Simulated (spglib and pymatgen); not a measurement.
```
CELL_PARAMETERS angstrom
      0.00000     2.96893     2.96893
      2.96893     0.00000     2.96893
      2.96893     2.96893     0.00000
ATOMIC_POSITIONS crystal
  Mg 0.00000 0.00000 0.00000
  Se 0.75000 0.75000 0.75000
```

Question: Give the reciprocal lattice vectors (with 2π) and the volume of the Brillouin zone.

Answer: rows in 1/Å:
```
-1.0582   1.0582   1.0582
 1.0582  -1.0582   1.0582
 1.0582   1.0582  -1.0582
```

Zone volume 4.739 Å⁻³.

Question: How many irreducible k-points remain of a Γ-centred 14×14×14 mesh, with time reversal?

Answer: 104 of 2744.

Question: Which high-symmetry points and path would a band plot use?

Answer: One answer among several that fit: the path of Hinuma et al. (seekpath, lattice type cF2): Γ–X, X–U, K–Γ, Γ–L, L–W, W–X.

```tsv
point	k1	k2	k3
Γ	0.0000	0.0000	0.0000
X	0.5000	0.0000	0.5000
U	0.6250	0.2500	0.6250
K	0.3750	0.3750	0.7500
L	0.5000	0.5000	0.5000
W	0.5000	0.2500	0.7500
```

The structure is the DFT-relaxed one (GGA, GGA+U or r2SCAN) of Materials Project entry mp-13031. (spglib and pymatgen; tolerance 0.01 Å.)
